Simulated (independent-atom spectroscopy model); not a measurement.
Ion backscattering of ScMn₆Sn₆

Material: ScMn₆Sn₆, density 7.287 g/cm³ (from a DFT-relaxed cell). Simulated ion backscattering from a thin film (Rutherford cross sections with L'Ecuyer screening, mean atomic weights, no energy loss or resonances); ideal resolution, and atoms about as light as the ion give no peak.

Input settings:

```yaml
task: "rbs"
elements: ["Sc", "Mn", "Sn"]
counts: [1, 6, 6]
density: 7.287   # g/cm^3
ion: "He"
ion_energy: 2.3   # MeV
scattering_angle: 170   # deg
```

Conditions: 2.3 MeV ⁴He ions, scattering angle 170°.

| energy (keV) | assignment | relative intensity | kinematic factor | cross section (b/sr) |
| --- | --- | --- | --- | --- |
| 1614 | Sc | 2.9 | 0.7016 | 0.431 |
| 1721 | Mn | 24.9 | 0.7485 | 0.613 |
| 2012 | Sn | 100.0 | 0.8747 | 2.46 |

Q: How do the shares of the listed intensity compare with the atomic fractions?

A: Sn: 78.2 % of the intensity, 46.2 % of the atoms; Mn: 19.5 % of the intensity, 46.2 % of the atoms; Sc: 2.3 % of the intensity, 7.7 % of the atoms. The Rutherford cross section grows roughly as Z².
